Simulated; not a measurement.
AuBr:
Space group I4₁/amd, origin choice 1 (No. 141); a = b = 7.160 Å, c = 9.198 Å, α = β = γ = 90.00°

| atom | site | symmetry | x | y | z |
|---|---|---|---|---|---|
| Au | 8c | .2/m. | 0.0000 | 0.2500 | 0.1250 |
| Br | 8e | 2mm. | 0.0000 | 0.0000 | 0.3029 |
(The calculation used a cell of 8 atoms; values per cell refer to that cell.)

Relaxed at zero pressure with r²SCAN (plane waves, PAW).

The volume is raised by 6 % and shape and atoms relax at that volume. What pressure results, and how do the axes share the change?

-0.7 GPa; a 2.2 %, b 2.2 %, c 1.4 %; the energy rises by 4 meV/atom.

The gap sampled on the k-mesh is 2.37 eV before. And after?

2.46 eV.

Give the new structure.


Space group I4₁/amd, origin choice 1 (No. 141); a = 7.319 Å, b = 7.319 Å, c = 9.330 Å, α = 90.00°, β = 90.00°, γ = 90.00°

```
atom  site  symmetry       x       y       z
----  ----  --------  ------  ------  ------
Au      8c     .2/m.  0.0000  0.2500  0.1250
Br      8e      2mm.  0.0000  0.0000  0.2959
```

The phase is kept; no other phase was compared at this pressure.

Space group I4_1/amd. The workflow started from an entry of the Crystallography Open Database (COD), which files this formula under 2 space groups. Its standing as an ambient phase is unchecked. The cell was relaxed with r²SCAN under the symmetry of its start; its stability against distortions is not shown here. Scalar-relativistic: spin–orbit coupling is off unless named, which matters more the heavier the elements.

Potentials: the later of the program's two PAW sets.
